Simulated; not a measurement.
RbBr (rock salt, space group No. 225) under volume change, PBEsol (plane waves, PAW), scaled uniformly.

```tsv
V (Å³/atom)	E − E(relaxed) (meV/atom)	P (GPa)	gap on the k-mesh (eV)
36.463	17.2	1.68	4.45
37.665	___	___	___
38.867	1.7	0.46	4.30
40.070	0.0	0.00	4.22
41.272	1.4	-0.38	4.16
42.474	___	___	___
43.676	11.7	-0.96	4.04
```

Task: Complete the blanks.

Result: 
- 37.665, E − E(relaxed) (meV/atom): 7.2
- 37.665, P (GPa): 1.01
- 37.665, gap on the k-mesh (eV): 4.37
- 42.474, E − E(relaxed) (meV/atom): 5.5
- 42.474, P (GPa): -0.69
- 42.474, gap on the k-mesh (eV): 4.10

Task: What does a third-order Birch–Murnaghan fit give for V₀, B₀ and B′?

Result: V₀ = 40.08 Å³/atom, B₀ = 13.9 GPa, B′ = 5.1.

Task: How does the gap respond to pressure near equilibrium?

Result: dE_g/d ln V ≈ -2.3 eV, so dE_g/dP = −(dE_g/d ln V)/B₀ ≈ 160 meV/GPa (for the gap sampled on this mesh).

Space group Fm-3m (rock salt). Symmetry was held in the PBEsol relaxation. Spin–orbit coupling is left out wherever it is not named.

Potentials: the later of the program's two PAW sets.
